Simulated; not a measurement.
TlAgTe2:
```
TlAgTe2
1.0
   -1.78958     1.78958     9.35780
    1.78958    -1.78958     9.35780
    1.78958     1.78958    -9.35780
Ag Tl Te
1 1 2
Direct
  0.75000   0.25000   0.50000
  0.00000   0.00000   0.00000
  0.36486   0.36486   0.00000
  0.63514   0.63514   0.00000
```

Relaxed with r²SCAN. Special points in fractions of this cell's reciprocal vectors: Γ (0.000, 0.000, 0.000); X (0.000, 0.000, 0.500); P (0.250, 0.250, 0.250); N (0.000, 0.500, 0.000); M (0.500, 0.500, -0.500); S (0.259, 0.741, -0.259); S0 (-0.259, 0.259, 0.259); R (-0.018, 0.018, 0.500); G (0.500, 0.500, -0.018).

### Question
List the band energies nearest the Fermi level at these points for the unnamed program at the r²SCAN level (PAW).

### Answer
In eV from the Fermi level; about four levels below and three above (degenerate sets whole), none deeper than 8.9 eV; points with the same levels are listed once.

```tsv
k	below	above
Γ	-4.61 -4.61 -4.00 -3.07 -2.84	0.37 0.37 0.78 0.78
X	-2.97 -2.57 -1.21 -1.02	0.84 1.04 2.11
P	-2.83 -2.62 -1.22 -1.01	0.84 1.03 2.08
N	-3.92 -3.29 -2.84 -1.56	0.87 1.41 1.48
M	-4.61 -4.61 -4.54 -4.00 -0.93	0.18 0.18 1.04 1.04
S	-4.04 -3.14 -2.77 -1.88	1.36 1.40 1.48
R	-2.96 -2.58 -1.21 -1.03	0.85 1.04 2.12
```

Space group I-4m2. The workflow started from an entry of the Crystallography Open Database (COD). The relaxation took the cell far from the measured one (a = 3.92 Å, c = 15.22 Å): a shrank and c grew strongly. The levels are those of this hypothetical structure, not of the measured phase. The r²SCAN relaxation kept the symmetry of its start; its stability against distortions is not shown here. No spin polarisation was allowed. Scalar-relativistic: spin–orbit coupling is off unless named, which matters more the heavier the elements.

Potentials: the later of the program's two PAW sets.
